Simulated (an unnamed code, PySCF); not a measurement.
Q: Find candidates with dipole moment 0.47 to 0.66 D (PBE0/def2-TZVPD, PySCF); atomisation energy 170 to 230 kcal/mol (CCSD(T)/CBS(def2-TZVPP,def2-QZVPP) + [CCSDT(Q) - CCSD(T)]/def2-SVP, the unnamed code).

A: Several could match; the one computed here: 

```tsv
substance	dipole moment	atomisation energy	conditions
HI2Si (SMILES I[SiH]I, multiplicity 2)	0.60 D	204.6 kcal/mol	gas phase, geometry PBE0-D3(BJ)/def2-SVP; electronic, to ground-state atoms. No spin-orbit coupling
```

Stability and synthesis are not judged here.
